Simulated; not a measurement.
MgGa₂O₄:
```cif
data_Ga4Mg2O8
_chemical_formula_sum 'Ga4 Mg2 O8'
_space_group_name_H-M_alt 'P 1'
_space_group_IT_number 1
_cell_length_a 5.89700
_cell_length_b 5.89700
_cell_length_c 5.89700
_cell_angle_alpha 60.000
_cell_angle_beta 60.000
_cell_angle_gamma 60.000
loop_
_space_group_symop_operation_xyz
  'x, y, z'
loop_
_atom_site_label
_atom_site_type_symbol
_atom_site_fract_x
_atom_site_fract_y
_atom_site_fract_z
_atom_site_occupancy
Ga1 Ga 0.62500 0.62500 0.62500 1
Ga2 Ga 0.12500 0.62500 0.62500 1
Ga3 Ga 0.62500 0.12500 0.62500 1
Ga4 Ga 0.62500 0.62500 0.12500 1
Mg1 Mg 0.25000 0.25000 0.25000 1
Mg2 Mg 0.00000 0.00000 0.00000 1
O1 O 0.86371 0.86371 0.86371 1
O2 O 0.40887 0.86371 0.86371 1
O3 O 0.86371 0.40887 0.86371 1
O4 O 0.86371 0.86371 0.40887 1
O5 O 0.38629 0.38629 0.38629 1
O6 O 0.84113 0.38629 0.38629 1
O7 O 0.38629 0.84113 0.38629 1
O8 O 0.38629 0.38629 0.84113 1
```

Relaxed with r²SCAN. Plane-wave PAW r²SCAN gives a gap of 4.10 eV.

### Question
What gap does HSE06 give on the same cell (PAW)?

### Answer
5.14 eV, 1.03 eV more. The hybrid was solved on a coarser mesh and at special points; its gap is the smallest among all of these.

```tsv
k	v1 r²SCAN	c1 r²SCAN	v1 HSE06	c1 HSE06
Γ	0.00	4.11	0.00	5.14
X	-0.12	7.46	___	___
L	-0.08	6.66	___	___
W	-0.29	7.85	___	___
K	-0.08	7.55	___	___
```

### Question
Top valence (v1) and lowest conduction level (c1) in eV from each method's valence maximum (which need not be a listed point): supply the withheld HSE06 values.

### Answer

- W, v1 HSE06: -0.31
- W, c1 HSE06: 9.08
- K, v1 HSE06: -0.08
- K, c1 HSE06: 8.75
- L, v1 HSE06: -0.08
- L, c1 HSE06: 7.80
- X, v1 HSE06: -0.13
- X, c1 HSE06: 8.63

Cost on shared cores: the r²SCAN run (SCF on a 6×6×6 mesh, then bands and DOS) around 2.2 core-minutes (rough), the HSE06 run (SCF on 4×4×4, then a few points) around 9 core-minutes (rough); the tasks are unlike.

Space group Fd-3m (spinel). Symmetry was held in the r²SCAN relaxation; of distortions, only those at the zone centre were tested. Spin–orbit coupling is left out wherever it is not named.

Potentials: the later of the program's two PAW sets.
